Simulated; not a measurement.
Relaxed-ion elastic tensor of ZrB₂ in space group P6_3/mmc (No. 194; Zr on 2c, B on 4f) in GPa (Voigt order), the unnamed program at the PBEsol level (PAW); density 5.47 g/cm³, 11.42 Å³ per atom.

```json
[
 {"": "1", "1": "234", "2": "188", "3": "70.1", "4": "0.0", "5": "0.0", "6": "0.0"},
 {"": "2", "1": "188", "2": "234", "3": "70.1", "4": "0.0", "5": "0.0", "6": "0.0"},
 {"": "3", "1": "70.1", "2": "70.1", "3": "490", "4": "0.0", "5": "0.0", "6": "0.0"},
 {"": "4", "1": "0.0", "2": "0.0", "3": "0.0", "4": "76.0", "5": "0.0", "6": "0.0"},
 {"": "5", "1": "0.0", "2": "0.0", "3": "0.0", "4": "0.0", "5": "76.0", "6": "0.0"},
 {"": "6", "1": "0.0", "2": "0.0", "3": "0.0", "4": "0.0", "5": "0.0", "6": "23.2"}
]
```

Q: Is the crystal mechanically stable?

A: Yes: the smallest eigenvalue of C is 23.2 GPa.

Q: Work out the Voigt, Reuss and Hill averages.

A: K_V = 179, K_R = 176, K_H = 178; G_V = 77.1, G_R = 42.4, G_H = 59.7 GPa.

Q: Give Young's modulus, Poisson's ratio, Pugh's ratio and the universal anisotropy index.

A: E = 9KG/(3K + G) = 161 GPa; ν = 0.35; K/G = 2.97 (ductile by the Pugh limit of 1.75); A_U = 5G_V/G_R + K_V/K_R − 6 = 4.11.

Q: Estimate the sound speeds and the Debye temperature.

A: v_l = √((K + 4G/3)/ρ) = 6860 m/s, v_t = √(G/ρ) = 3310 m/s, mean 3720 m/s; Θ = (h/k)(3n/4πV)^(1/3) v_m = 491 K.

Q: How much does each axis shrink under pressure?

A: Linear compressibilities β_i = Σ_j S_ij (j = 1 to 3): x 2.1, y 2.1, z 1.4 per TPa.

The start of the workflow was typed in or built on a structure type; neither database checked (COD, Materials Project) lists it. It is not the phase usual at ambient conditions (space group No. 191). Symmetry was held in the PBEsol relaxation; its stability against distortions is not shown here. The run is not spin-polarised. As this level gives no gap, shear constants depend on the k-mesh and smearing (Fermi–Dirac, 0.1 eV here). On the denser mesh and wider smearing of the elastic run this cell carries a stress of 0.4 GPa.

Potentials: the earlier of the program's two PAW sets. The files were generated under PBE; for other functionals the program regenerates the frozen cores, and for LDA and PBEsol the local potential too.
